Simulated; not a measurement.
Consider the following.

GeTe:
```
GeTe
1.0
    2.11358     1.22028     3.64621
   -2.11358     1.22028     3.64621
    0.00000    -2.44055     3.64621
Ge Te
1 1
Direct
  0.00558   0.00558   0.00558
  0.47342   0.47342   0.47342
```

This is the PBE-relaxed structure. x, y and z are the axes in which the lattice vectors are written.

All from DFT-PBE with PAW potentials, unless another level is named. Predict the smallest direct gap on the standard path.

0.77 eV.

Next, the formation energy from the elements (no fitted shifts)?

-0.093 eV/atom.

Next, the valence-band maximum?

off the standard path, at k = (0.195, 0.195, 0.370).

Space group R3m. The cell was relaxed with PBE under the symmetry of its start. A crystal of weakly bound layers computed without a dispersion correction: the cell and the soft elastic constants depend strongly on that. The references are the lowest solids computed at this level, not always the standard phases. Spin–orbit coupling is left out wherever it is not named.

Potentials: the earlier of the program's two PAW sets.
